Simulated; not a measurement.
Polymorphs of ZnS, each relaxed with r²SCAN in a plane-wave PAW code:

A: wurtzite (P6_3mc)
a = 3.8071 Å, b = 3.8071 Å, c = 6.2466 Å, α = 90.00°, β = 90.00°, γ = 120.00°

```
atom  site  symmetry       x       y       z
----  ----  --------  ------  ------  ------
Zn      2b       3m.  0.3333  0.6667  0.0003
S       2b       3m.  0.3333  0.6667  0.3747
```

B: NiAs type (P6_3/mmc)
a = 3.590 Å, b = 3.590 Å, c = 5.880 Å, α = 90.00°, β = 90.00°, γ = 120.00°

```csv
atom,site,symmetry,x,y,z
Zn,2a,-3m.,0.0000,0.0000,0.0000
S,2c,-6m2,0.3333,0.6667,0.2500
```

Question: Rank these by energy per atom at 0 K (lowest first), as r²SCAN gives it.

Answer: A (+0 meV/atom), B (+333 meV/atom)

Question: Give each one's gap.

Answer: A 2.77 eV; B 0.82 eV.

Typed or built starts, not in the databases checked: B. Neither is the usual ambient phase, which is zinc blende; wurtzite is the high-temperature form. All cells were relaxed under the symmetry of their starts (and spin orders); stability against distortions was not tested throughout.

Energies hold the estimated change up to a 700 eV cutoff; steps of a few meV lie near the error of the meshes.

Potentials: the earlier of the program's two PAW sets. The files were generated under PBE; for other functionals the program regenerates the frozen cores, and for LDA and PBEsol the local potential too.
